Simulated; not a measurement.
Generalised stacking fault of NbN (rock salt) on the {110} plane. The cell below holds the perfect crystal with the plane normal along z; tilting its third vector by the shift puts one fault into each cell, between planes 1.56 Å apart, at fixed cell height.

```
CELL_PARAMETERS angstrom
      3.11921     0.00000     0.00000
      0.00000     4.41122     0.00000
      1.55960     2.20561     4.67881
ATOMIC_POSITIONS crystal
  N  0.00000 0.00000 0.83333
  N  0.33333 0.33333 0.16667
  N  0.66667 0.66667 0.50000
  Nb 0.00000 0.50000 0.83333
  Nb 0.33333 0.83333 0.16667
  Nb 0.66667 0.16667 0.50000
```

In-plane vectors a = (3.119, 0.000) Å, b = (0.000, 4.411) Å, area 13.76 Å². The shift is s times the vector a (length 3.119 Å), so s = 1 restores the start. Atoms relax along the normal only. γ = [E(shift) − E(0)] / area.

The numbers are results of r2SCAN (plane waves to 500 eV, PAW, scalar-relativistic), not measurements. k mesh 13×13×13 (Γ-centred), Fermi-Dirac smearing 0.05 eV. Energies are extrapolated to zero smearing. Some relaxations began with atoms very close together and may have settled on another branch. With partly filled bands, the k mesh leaves noise in γ, roughly 0.02 J/m² as judged from a few cases. Faults lie only 4.7 Å apart, and holding the cell height raises γ above its relaxed value. NbN is run without spin polarisation. NbN was relaxed with its symmetry unable to fall. This is a high-temperature form of NbN. γ is measured from zero shift. The last digit holds for this mesh only.

| s | γ (J/m²) |
|---|---|
| 0.000 | 0.00 |
| 0.083 | withheld |
| 0.167 | 1.13 |
| 0.250 | 1.74 |
| 0.333 | 2.11 |
| 0.417 | 2.25 |
| 0.500 | 2.27 |
| 0.583 | 2.25 |
| 0.667 | 2.11 |
| 0.750 | 1.74 |
| 0.833 | 1.13 |
| 0.917 | withheld |

Q: Fit a Fourier form (three harmonics of 1 − cos and sin) to the given rows and predict γ at s = 0.083.

A: Least squares on the 10 given rows: γ = (1.090)·[1 − cos(2πs)] + (0.309)·[1 − cos(4πs)] + (0.053)·[1 − cos(6πs)], in J/m²; root-mean-square residual 0.014 J/m². At 0.083 the fit gives 0.35 J/m²; the calculation gives 0.40 J/m², so the interpolation is off by -0.05 (-12.5 %). 

(The slope of γ gives the shear force per area between the displaced halves; near zero shift its curvature is an elastic stiffness.)
